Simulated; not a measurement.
# Property card for two-dimensional Cr$_{2}$CO$_{2}$

Cr₂CO₂:
```
CELL_PARAMETERS angstrom
      2.68792     0.00000     0.00000
     -1.34396     2.32780     0.00000
      0.00000     0.00000    36.00000
ATOMIC_POSITIONS crystal
  O  0.00000 0.00000 0.43313
  Cr 0.66667 0.33333 0.46433
  C  0.00000 0.00000 0.50000
  Cr 0.33333 0.66667 0.53567
  O  0.00000 0.00000 0.56687
```
Free-standing layer in the xy plane with vacuum along z and no interaction between images.

Method: plane-wave PAW PBE. Lattice and atoms are relaxed at this level; other levels are named.

### Structure

```yaml
In-plane lattice: a = 2.688 Å
distance_between_the_outermost_nuclei: 4.81 Å
```

### Electronic structure

```yaml
electronic_character: metallic
work_function: 7.60 eV
```

### Phonons

```yaml
highest_zone_centre_frequency: 735 cm⁻¹
Dynamical stability at Γ: no clearly imaginary mode
```

Space group P-3m1 (M2XT2 MXene (hcp sites)-type). The layer was typed in or built on a layer type; whether it exists free-standing was not checked. Symmetry was held in the PBE relaxation. The workflow began spin-polarised and lost its moments. No Hubbard U is applied. The compound may be a true metal, but semilocal functionals without U, or a wrong spin order, can also close a gap. As this level gives no gap, phonon frequencies hold no LO–TO term and depend on the k-mesh and smearing (Fermi–Dirac, 0.1 eV here).

Potentials: the later of the program's two PAW sets.
